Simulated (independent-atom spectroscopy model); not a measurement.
# Simulated characterisation of SrGe₂Ru₂

Density 7.484 g/cm³ (from a DFT-relaxed cell); formula mass 435 g/mol; mass fractions Sr 20.1 %, Ge 33.4 %, Ru 46.5 %.

**Photoelectron survey.** Peak areas are calculated for a homogeneous solid (computed cross sections, dipole angular factors, TPP-2M paths, tabulated binding energies of the elements, no chemical shifts). The TPP-2M gap parameter is set to 0, which shortens the paths if the solid is an insulator. Listed are full shells bound by more than 14 eV, with kinetic energy above 150 eV and area above 1 % of the strongest (a doublet is listed only if both partners pass the cuts on binding and kinetic energy, and then whole if its stronger partner passes 1 %); Auger lines and the 2s levels of N, O and F are left out, and shallow levels are bands in real solids.

Conditions: photon energy 1253.6 eV, 60° between source and analyser.

```
binding energy (eV)  assignment  relative intensity
               20.1    Sr 4p3/2                 3.7
               21.6    Sr 4p1/2                 1.9
               29.2    Ge 3d5/2                14.7
               29.8    Ge 3d3/2                10.0
               38.9       Sr 4s                 2.0
               43.2    Ru 4p3/2                14.8
               46.3    Ru 4p1/2                 7.6
               75.0       Ru 4s                 7.1
              120.8    Ge 3p3/2                33.7
              124.9    Ge 3p1/2                17.3
              134.2    Sr 3d5/2                23.5
              136.0    Sr 3d3/2                16.1
              180.1       Ge 3s                15.8
              270.0    Sr 3p3/2                26.8
              280.0    Ru 3d5/2               100.0
              280.3    Sr 3p1/2                13.6
              284.2    Ru 3d3/2                68.6
              358.7       Sr 3s                10.4
              461.5    Ru 3p3/2                68.7
              483.3    Ru 3p1/2                33.5
              586.1       Ru 3s                23.0
```

**Electron-excited X-ray lines.** Line intensities are computed for a thin foil, without absorption or detector efficiency. Only a fixed set of main lines is modelled (Kα, Kβ; from Sc Lℓ, Lη, Lα, Lβ1-4,6,15, Lγ1-3; from Gd Mα and Mβ, which are rough), and Siegbahn partners within 80 eV are merged at their weighted mean. Lines under 0.5 % are left out.

Conditions: 200 keV beam, spectrum up to 20 keV.

| energy (keV) | assignment | relative intensity |
| --- | --- | --- |
| 1.037 | Ge Lℓ | 4.6 |
| 1.068 | Ge Lη | 1.7 |
| 1.188 | Ge Lα1,2 | 93.2 |
| 1.219 | Ge Lβ1 | 39.4 |
| 1.291 | Ge Lβ3,4 | 5.1 |
| 1.582 | Sr Lℓ | 1.9 |
| 1.649 | Sr Lη | 0.72 |
| 1.806 | Sr Lα1,2 | 48.5 |
| 1.872 | Sr Lβ1 | 20.8 |
| 1.943 | Sr Lβ3,4 | 2.9 |
| 2.253 | Ru Lℓ | 3.8 |
| 2.382 | Ru Lη | 1.1 |
| 2.558 | Ru Lα1,2 | 100.0 |
| 2.683 | Ru Lβ1 | 36.2 |
| 2.755 | Ru Lβ3,4 | 8.3 |
| 2.763 | Ru Lβ6 | 0.68 |
| 2.836 | Ru Lβ2,15 | 5.5 |
| 2.965 | Ru Lγ1 | 2.0 |
| 3.181 | Ru Lγ2,3 | 1.4 |
| 9.876 | Ge Kα1,2 | 78.4 |
| 10.980 | Ge Kβ1,3 | 11.2 |
| 14.142 | Sr Kα1,2 | 28.4 |
| 15.832 | Sr Kβ1,3 | 4.5 |
| 16.085 | Sr Kβ2 | 0.58 |
| 19.150 | Ru Kα2 | 13.5 |
| 19.279 | Ru Kα1 | 25.6 |

**Electron mean free paths.** Computed with TPP-2M (inelastic) and free-atom Dirac partial waves (elastic, transport); the effective attenuation length for overlayers is L = λ(1 − 0.738 ω) with albedo ω = λ/(λ + λ_tr). The TPP-2M gap parameter is set to 0, which shortens the paths if the solid is an insulator. Both formulas are extrapolated above 2 keV.

TPP-2M valence count per formula unit: 26; free-electron plasmon energy 19.3 eV.

```
energy (eV)  inelastic λ (nm)  elastic (nm)  transport (nm)  albedo  attenuation length (nm)
        200             0.663         0.367            1.12   0.373                    0.481
        300             0.835         0.454            1.40   0.374                    0.604
        700              1.48         0.705            3.00   0.330                     1.12
       1400              2.48          1.02            6.88   0.265                     2.00
       2250              3.61          1.34            12.9   0.218                     3.03
       5000              6.90          2.18            40.8   0.145                     6.17
       7370              9.54          2.81            74.1   0.114                     8.73
       8000              10.2          2.97            84.0   0.108                     9.40
```

**X-ray optical constants.** Computed refractive index n = 1 − δ + iβ (Henke tables, independent atoms, no near-edge structure). The attenuation length counts photoabsorption alone, and no critical angle is given where β exceeds 0.3 δ.

| hν (eV) | δ | β | attenuation length (μm) | critical angle (°) |
| --- | --- | --- | --- | --- |
| 50.7 | 7.893e-02 | 1.141e-01 | 0.0171 | – |
| 91.84 | 4.166e-02 | 2.064e-02 | 0.0520 | – |
| 156 | 1.245e-02 | 1.165e-02 | 0.0543 | – |
| 183.3 | 1.005e-02 | 1.013e-02 | 0.0531 | – |
| 2293.2 | 2.266e-04 | 5.252e-05 | 0.819 | 1.22 |
| 4510.8 | 6.604e-05 | 9.525e-06 | 2.30 | 0.658 |
| 6930.3 | 2.805e-05 | 1.967e-06 | 7.24 | 0.429 |

The total electron density is 1.97 per Å³.
